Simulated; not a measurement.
Values for one crystal, relaxed and computed with r²SCAN (plane waves, PAW); other levels are named.

| Quantity | Value |
|---|---|
| Volume per atom | 10.14 Å³ |
| Electronic character | metallic (no gap) |
| Bulk modulus (Birch–Murnaghan fit) | 262 GPa |
| Highest zone-centre frequency | 510 cm⁻¹ |
| Pressure derivative B′ | 4.0 |
| Hill bulk and shear moduli | 262 and 193 GPa |
| Formation energy from the elements (no fitted shifts) | -0.98 eV/atom |

Question: Pick the material that matches.
A) TiC, rock salt
B) TiSi2, Fddd (Ti on 8b, Si on 16f)
C) TiSi2, Cmcm (Ti on 4c, Si on 4c, Si on 4c)
D) HfN, rock salt

Answer: A, TiC, rock salt

Space group Fm-3m (rock salt). The cell was relaxed with r²SCAN under the symmetry of its start; of distortions, only those at the zone centre were tested. The run is not spin-polarised. As this level gives no gap, shear constants depend on the k-mesh and smearing (Fermi–Dirac, 0.1 eV here). As this level gives no gap, phonon frequencies hold no LO–TO term and depend on the k-mesh and smearing (Fermi–Dirac, 0.1 eV here). The references are the lowest solids computed at this level, not always the standard phases.

Potentials: the earlier of the program's two PAW sets. The files were generated under PBE; for other functionals the program regenerates the frozen cores, and for LDA and PBEsol the local potential too.
